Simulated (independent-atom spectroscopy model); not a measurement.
**X-ray reflectivity of C / Si**

Simulated: specular X-ray reflectivity by Parratt recursion with Névot-Croce roughness and Henke factors; no beam divergence or background; θ is the grazing angle of incidence, not 2θ. Photon energy 8047.8 eV; layers from the top.

```csv
layer,density (g/cm³),thickness (nm),roughness of its top (nm)
C,1.99,5.33,0.23
Si,2.33,substrate,0.5
```

```csv
θ (°),log₁₀ R
0.1,0.00
0.15,-0.01
0.2,-0.02
0.25,-0.91
0.3,-1.57
0.35,-2.03
0.4,-2.40
0.45,-2.68
0.5,-2.88
0.55,-3.01
0.6,-3.11
0.65,-3.20
0.7,-3.27
0.75,-3.36
0.8,-3.45
0.85,-3.55
0.9,-3.66
0.95,-3.78
1,-3.91
1.05,-4.04
1.1,-4.18
1.15,-4.32
1.2,-4.44
1.25,-4.53
1.3,-4.61
1.35,-4.65
1.4,-4.69
1.45,-4.71
1.5,-4.74
1.55,-4.77
1.6,-4.81
1.65,-4.86
1.7,-4.92
1.75,-4.99
1.8,-5.07
1.85,-5.15
1.9,-5.24
1.95,-5.32
2,-5.40
2.05,-5.46
2.1,-5.52
2.15,-5.56
2.2,-5.59
2.25,-5.62
2.3,-5.65
2.35,-5.67
2.4,-5.71
2.45,-5.75
2.5,-5.79
2.55,-5.84
2.6,-5.90
2.65,-5.95
2.7,-6.01
2.75,-6.07
2.8,-6.13
2.85,-6.18
2.9,-6.23
2.95,-6.27
3,-6.30
3.05,-6.34
```

The reflectivity stays below one half from 0.25° on. Away from its ends the grid shows no minima deeper than 0.02 in log₁₀ R, and log₁₀ R is -6.3 at 3.05°.
